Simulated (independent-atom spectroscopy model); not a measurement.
Simulated ion backscattering from a thin film (Rutherford cross sections with L'Ecuyer screening, mean atomic weights, no energy loss or resonances); ideal resolution, and atoms about as light as the ion give no peak. Conditions: 1.5 MeV ⁴He ions, scattering angle 160°.

Problem. Every element of the compound shows at least one peak. Which elements are present, and in what ratio?

```
energy (keV)  relative intensity
         479                 8.8
        1084               100.0
```

In this model the signal per atom, relative to the largest, is 0.0876 for the peak at 479, 1.00 for the peak at 1084.

Solution. TiN. Assignments: 479 N, 1084 Ti. Intensity over signal per atom gives N 8.8/0.0876 ≈ 100, Ti 100.0/1.00 ≈ 100, in the ratio 1 : 1.
